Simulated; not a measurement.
C:
```
C
1.0
    2.45859     0.00000     0.00000
   -1.22929     2.12920     0.00000
    0.00000     0.00000     7.31088
C
4
Direct
  0.00000   0.00000   0.25000
  0.00000   0.00000   0.75000
  0.33333   0.66667   0.25000
  0.66667   0.33333   0.75000
```

Relaxed with PBEsol. Special points in fractions of this cell's reciprocal vectors: Γ (0.000, 0.000, 0.000); M (0.500, 0.000, 0.000); K (0.333, 0.333, 0.000); A (0.000, 0.000, 0.500); L (0.500, 0.000, 0.500); H (0.333, 0.333, 0.500).

Q: List the band energies nearest the Fermi level at these points for the unnamed program at the PBEsol level (PAW).

A: In eV from the Fermi level; about four levels below and three above (degenerate sets whole), none deeper than 8.9 eV; … stands for higher levels left out; points with the same levels are listed once.

| k | below | above |
|---|---|---|
| Γ | -3.02 -3.02 -3.01 -3.01 | 3.44 8.33 8.33 |
| M | -6.47 -6.44 -2.65 -2.22 | 1.45 1.94 7.31 |
| K | -0.42 -0.04 -0.04 | 0.39 10.64 10.64 |
| A | -3.02 -3.02 -3.02 -3.02 | 5.49 5.49 … |
| L | -6.45 -6.45 -2.41 -2.41 | 1.60 1.60 7.41 7.41 |
| H | -0.04 -0.04 -0.03 -0.03 | 10.03 10.03 … |

Space group P6_3/mmc (graphite). The PBEsol relaxation kept the symmetry of its start. A crystal of weakly bound layers computed without a dispersion correction: the cell and the soft elastic constants depend strongly on that. The Fermi level of a semimetal is unsure by some 0.05 eV on such meshes.

Potentials: the earlier of the program's two PAW sets. The files were generated under PBE; for other functionals the program regenerates the frozen cores, and for LDA and PBEsol the local potential too.
